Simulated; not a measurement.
Relaxed-ion elastic tensor of V₂GeC in space group P6_3/mmc (No. 194; V on 4f, Ge on 2d, C on 2a) in GPa (Voigt order), r²SCAN in a plane-wave PAW code; density 6.60 g/cm³, 11.73 Å³ per atom.

```tsv
	1	2	3	4	5	6
1	306	128	151	0.0	0.0	0.0
2	128	306	151	0.0	0.0	0.0
3	151	151	309	0.0	0.0	0.0
4	0.0	0.0	0.0	165	0.0	0.0
5	0.0	0.0	0.0	0.0	165	0.0
6	0.0	0.0	0.0	0.0	0.0	89.0
```

Problem. Is the crystal mechanically stable?

Solution. Yes: the smallest eigenvalue of C is 89.0 GPa.

Problem. Work out the Voigt, Reuss and Hill averages.

Solution. K_V = 198, K_R = 198, K_H = 198; G_V = 116, G_R = 104, G_H = 110 GPa.

Problem. Give Young's modulus, Poisson's ratio, Pugh's ratio and the universal anisotropy index.

Solution. E = 9KG/(3K + G) = 279 GPa; ν = 0.27; K/G = 1.80 (near the Pugh limit of 1.75, no verdict); A_U = 5G_V/G_R + K_V/K_R − 6 = 0.60.

Problem. Estimate the sound speeds and the Debye temperature.

Solution. v_l = √((K + 4G/3)/ρ) = 7230 m/s, v_t = √(G/ρ) = 4090 m/s, mean 4540 m/s; Θ = (h/k)(3n/4πV)^(1/3) v_m = 595 K.

Problem. How much does each axis shrink under pressure?

Solution. Linear compressibilities β_i = Σ_j S_ij (j = 1 to 3): x 1.8, y 1.8, z 1.5 per TPa.

The workflow started from a Materials Project entry (that database holds measured and hypothetical structures alike); the Crystallography Open Database copy checked does not list it. Its standing as an ambient phase is unchecked. The r²SCAN relaxation kept the symmetry of its start; of distortions, only those at the zone centre were tested. No spin polarisation was allowed. As this level gives no gap, shear constants depend on the k-mesh and smearing (Fermi–Dirac, 0.1 eV here). On the denser mesh and wider smearing of the elastic run this cell carries a stress of 0.5 GPa.

Potentials: the later of the program's two PAW sets.
